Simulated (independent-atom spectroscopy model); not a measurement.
X-ray reflectivity of V / Si

Calculated: specular X-ray reflectivity by Parratt recursion with Névot-Croce roughness and Henke factors; no beam divergence or background; θ is the grazing angle of incidence, not 2θ. Photon energy 6930.3 eV; layers from the top.

```tsv
layer	density (g/cm³)	thickness (nm)	roughness of its top (nm)
V	5.95	2.47	0.33
Si	2.33	substrate	0.77
```

(θ (°), log₁₀ R): (0.100, -0.03), (0.150, -0.05), (0.200, -0.08), (0.250, -0.15), (0.300, -0.74), (0.350, -1.02), (0.400, -1.22), (0.450, -1.38), (0.500, -1.51), (0.550, -1.64), (0.600, -1.75), (0.650, -1.86), (0.700, -1.97), (0.750, -2.07), (0.800, -2.17), (0.850, -2.27), (0.900, -2.37), (0.950, -2.47), (1.000, -2.56), (1.050, -2.66), (1.100, -2.76), (1.150, -2.86), (1.200, -2.96), (1.250, -3.06), (1.300, -3.16), (1.350, -3.27), (1.400, -3.37), (1.450, -3.47), (1.500, -3.57), (1.550, -3.68), (1.600, -3.77), (1.650, -3.87), (1.700, -3.97), (1.750, -4.06), (1.800, -4.14), (1.850, -4.22), (1.900, -4.30), (1.950, -4.36), (2.000, -4.43), (2.050, -4.48)

The reflectivity stays below one half from 0.3° on. Away from its ends the grid shows no minima deeper than 0.02 in log₁₀ R, and log₁₀ R is -4.5 at 2.05°.
